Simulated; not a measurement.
MgTe in space group P6_3mc (No. 186; Mg on 2a, Mg on 2b, Te on 2a, Te on 2b) under volume change, DFT-LDA with PAW potentials, shape and atoms relaxed at each volume.

```json
[
 {"V (Å³/atom)": "29.386", "E − E(relaxed) (meV/atom)": "37.1", "P (GPa)": "4.44", "gap on the k-mesh (eV)": "2.84"},
 {"V (Å³/atom)": "30.355", "E − E(relaxed) (meV/atom)": "?", "P (GPa)": "?", "gap on the k-mesh (eV)": "?"},
 {"V (Å³/atom)": "31.324", "E − E(relaxed) (meV/atom)": "?", "P (GPa)": "?", "gap on the k-mesh (eV)": "?"},
 {"V (Å³/atom)": "32.293", "E − E(relaxed) (meV/atom)": "0.0", "P (GPa)": "0.00", "gap on the k-mesh (eV)": "2.40"},
 {"V (Å³/atom)": "33.261", "E − E(relaxed) (meV/atom)": "3.3", "P (GPa)": "-1.08", "gap on the k-mesh (eV)": "2.27"},
 {"V (Å³/atom)": "34.230", "E − E(relaxed) (meV/atom)": "12.7", "P (GPa)": "-2.00", "gap on the k-mesh (eV)": "2.14"},
 {"V (Å³/atom)": "35.199", "E − E(relaxed) (meV/atom)": "27.2", "P (GPa)": "-2.79", "gap on the k-mesh (eV)": "2.02"}
]
```

**Question.** What belongs in the gaps?

**Answer.** 
- 30.355, E − E(relaxed) (meV/atom): 15.6
- 30.355, P (GPa): 2.72
- 30.355, gap on the k-mesh (eV): 2.69
- 31.324, E − E(relaxed) (meV/atom): 3.7
- 31.324, P (GPa): 1.26
- 31.324, gap on the k-mesh (eV): 2.54

**Question.** What does a third-order Birch–Murnaghan fit give for V₀, B₀ and B′?

**Answer.** V₀ = 32.29 Å³/atom, B₀ = 38.7 GPa, B′ = 4.2.

**Question.** How does the gap respond to pressure near equilibrium?

**Answer.** dE_g/d ln V ≈ -4.6 eV, so dE_g/dP = −(dE_g/d ln V)/B₀ ≈ 120 meV/GPa (for the gap sampled on this mesh).

The cell is a constructed one: a structure type filled with these elements; the Crystallography Open Database files this formula in space group No. 186, but the cells were not matched. Its standing as an ambient phase is unchecked. The LDA relaxation kept the symmetry of its start; whether a distortion lowers the energy is not shown. Spin–orbit coupling is left out wherever it is not named.

Potentials: the later of the program's two PAW sets.
